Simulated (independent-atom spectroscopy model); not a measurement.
**X-ray reflectivity of Nb / GaAs**

Simulated: specular X-ray reflectivity by Parratt recursion with Névot-Croce roughness and Henke factors; no beam divergence or background; θ is the grazing angle of incidence, not 2θ. Photon energy 8047.8 eV; layers from the top.

| layer | density (g/cm³) | thickness (nm) | roughness of its top (nm) |
| --- | --- | --- | --- |
| Nb | 7.73 | 26.3 | 0.99 |
| GaAs | 5.32 | substrate | 0.96 |

(θ (°), log₁₀ R): (0.090, -0.01), (0.130, -0.02), (0.170, -0.03), (0.210, -0.04), (0.250, -0.05), (0.290, -0.07), (0.330, -0.10), (0.370, -0.21), (0.410, -0.93), (0.450, -0.97), (0.490, -1.54), (0.530, -1.72), (0.570, -1.67), (0.610, -2.20), (0.650, -2.42), (0.690, -2.23), (0.730, -2.51), (0.770, -3.08), (0.810, -2.87), (0.850, -2.84), (0.890, -3.25), (0.930, -3.67), (0.970, -3.38), (1.010, -3.43), (1.050, -3.90), (1.090, -4.22), (1.130, -3.93), (1.170, -4.00), (1.210, -4.50), (1.250, -4.79), (1.290, -4.49), (1.330, -4.58), (1.370, -5.08), (1.410, -5.40), (1.450, -5.09), (1.490, -5.16), (1.530, -5.65), (1.570, -6.04), (1.610, -5.71), (1.650, -5.76), (1.690, -6.23), (1.730, -6.72), (1.770, -6.37), (1.810, -6.38), (1.850, -6.82), (1.890, -7.43), (1.930, -7.07), (1.970, -7.04), (2.010, -7.44), (2.050, -8.15)

The reflectivity stays below one half from 0.41° on. Away from its ends the grid shows 10 minima deeper than 0.02 in log₁₀ R, and log₁₀ R is -8.2 at 2.05°.
